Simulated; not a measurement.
Cr3BPd:
```xyz
5
Lattice="3.9029 0.0000 0.0000 0.0000 3.9029 0.0000 0.0000 0.0000 3.9029" Properties=species:S:1:pos:R:3 pbc="T T T"
Cr     1.9515     1.9515     0.0000
Cr     0.0000     1.9515     1.9515
Cr     1.9515     0.0000     1.9515
Pd     0.0000     0.0000     0.0000
B      1.9515     1.9515     1.9515
```

Relaxed with PBE. Special points in fractions of this cell's reciprocal vectors: Γ (0.000, 0.000, 0.000); X (0.000, 0.500, 0.000); M (0.500, 0.500, 0.000); R (0.500, 0.500, 0.500).

Q: List the band energies nearest the Fermi level at these points for PBE (plane waves, PAW).

A: In eV from the Fermi level; about four levels below and three above (degenerate sets whole), none deeper than 8.9 eV; points with the same levels are listed once.

```tsv
k	below	above
Γ	-0.66 -0.66 -0.66 -0.09 -0.09	0.80 0.80 1.23 1.23 1.23
X	-1.62 -1.62 -1.45 -1.45 -0.17	0.37 0.39 0.39
M	-0.55 -0.55 -0.19 -0.19	0.19 0.62 0.75
R	-2.79 -2.79 -0.66 -0.66 -0.66	0.23 0.23 0.23
```

Space group Pm-3m. The start of the workflow was typed in or built on a structure type; neither database checked (COD, Materials Project) lists it. Whether it is the stable phase at ambient conditions was not checked. The PBE relaxation kept the symmetry of its start; whether a distortion lowers the energy is not shown. The workflow began spin-polarised and lost its moments. The volume moved by -19 % from the start of the relaxation. Its formation energy is positive at this level, so the cell may be metastable or incomplete. Spin–orbit coupling is left out wherever it is not named.

Potentials: the earlier of the program's two PAW sets.
